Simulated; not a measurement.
Input:

BP:
```cif
data_B4P4
_chemical_formula_sum 'B4 P4'
_space_group_name_H-M_alt 'P42/mnm'
_space_group_IT_number 136
_space_group_name_Hall '-P 4n 2n'
_cell_length_a 5.55135
_cell_length_b 5.55135
_cell_length_c 3.19658
_cell_angle_alpha 90.000
_cell_angle_beta 90.000
_cell_angle_gamma 90.000
loop_
_atom_site_label
_atom_site_type_symbol
_atom_site_symmetry_multiplicity
_atom_site_Wyckoff_symbol
_atom_site_fract_x
_atom_site_fract_y
_atom_site_fract_z
_atom_site_occupancy
B1 B 4 f 0.17836 0.17836 0.00000 1
P1 P 4 g 0.31926 0.31926 0.50000 1
```

This is the r²SCAN-relaxed structure.

### Question
All from r²SCAN (plane waves, PAW), unless another level is named. Predict the Bader charges.

### Answer
B +0.65, P -0.65 e.

Space group P4_2/mnm. The start of the workflow was typed in or built on a structure type; neither database checked (COD, Materials Project) lists it. It is not the phase usual at ambient conditions (space group No. 216). Symmetry was held in the r²SCAN relaxation; its stability against distortions is not shown here.

Potentials: the earlier of the program's two PAW sets. The files were generated under PBE; for other functionals the program regenerates the frozen cores, and for LDA and PBEsol the local potential too.
